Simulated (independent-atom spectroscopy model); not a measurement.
# Photoelectron survey of CeSn₃

Material: CeSn₃, density 7.881 g/cm³ (from a cell in the Crystallography Open Database). Simulated survey. Each area is atoms × Dirac-Hartree-Slater cross section × dipole angular factor (unpolarised light) × TPP-2M mean free path, with flat transmission and tabulated elemental binding energies, so there are no chemical shifts. The TPP-2M gap parameter is set to 0, which shortens the paths if the solid is an insulator. Listed are full shells bound by more than 14 eV, with kinetic energy above 150 eV and area above 1 % of the strongest (a doublet is listed only if both partners pass the cuts on binding and kinetic energy, and then whole if its stronger partner passes 1 %); Auger lines and the 2s levels of N, O and F are left out, and shallow levels are bands in real solids.

Conditions: photon energy 1253.6 eV, 45° between source and analyser.

Peaks as binding energy (eV) (assignment, relative intensity): 17.0 (Ce 5p3/2, 1.2), 19.8 (Ce 5p1/2, 0.60), 23.9 (Sn 4d5/2, 14.6), 24.9 (Sn 4d3/2, 10.1), 83.6 (Sn 4p, 19.6), 109.0 (Ce 4d, 19.5), 137.1 (Sn 4s, 5.3), 206.5 (Ce 4p3/2, 6.7), 223.2 (Ce 4p1/2, 3.1), 291.0 (Ce 4s, 2.4), 484.9 (Sn 3d5/2, 100.0), 493.2 (Sn 3d3/2, 68.3), 714.6 (Sn 3p3/2, 39.8), 756.5 (Sn 3p1/2, 18.0), 883.8 (Ce 3d5/2, 41.1), 884.7 (Sn 3s, 9.8), 902.4 (Ce 3d3/2, 27.5).
